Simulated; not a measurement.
Property card for two-dimensional Al$_{2}$O$_{3}$

Al2O3:
```xyz
5
Lattice="2.9181 0.0000 0.0000 -1.4590 2.5271 0.0000 0.0000 0.0000 35.0000" Properties=species:S:1:pos:R:3 pbc="T T F"
O      1.4590     0.8424    15.3828
Al     0.0000     0.0000    15.9944
O      0.0000     0.0000    17.6835
Al     0.0000     1.6848    18.9676
O      1.4590     0.8424    19.6172
```
Free-standing layer in the xy plane with vacuum along z and no interaction between images.

Method: plane-wave PAW r²SCAN+D4. Lattice and atoms are relaxed at this level; other levels are named.

Structure:

```json
{
 "In-plane lattice": "a = 2.918 Å",
 "distance_between_the_outermost_nuclei": "4.23 Å"
}
```

Electronic structure:

```json
{
  "band_gap": "3.21 eV (indirect)",
  "valence_band_maximum": "at K",
  "conduction_band_minimum": "at Γ",
  "Ionisation potential (Kohn–Sham)": "9.06 from the upper, 4.92 eV from the lower vacuum level",
  "Electron affinity (Kohn–Sham)": "5.85 from the upper, 1.71 eV from the lower vacuum level",
  "Electron effective mass, in the valley at Γ": "0.47 mₑ",
  "Hole effective mass, in the valley at K": "5.3 mₑ",
  "step_of_the_vacuum_level_across_the_layer": "4.14 eV",
  "HSE06 gap on the r²SCAN+D4 cell": "4.12 eV"
}
```

Charges:

```json
{
 "bader_charges": "O -1.73 to -1.69, Al +2.55 to +2.59 e"
}
```

Space group P3m1 (polar In2Se3 (zinc-blende-like)-type). The layer was typed in or built on a layer type; whether it exists free-standing was not checked. Symmetry was held in the r²SCAN+D4 relaxation; its stability against distortions is not shown here.

Potentials: the later of the program's two PAW sets.
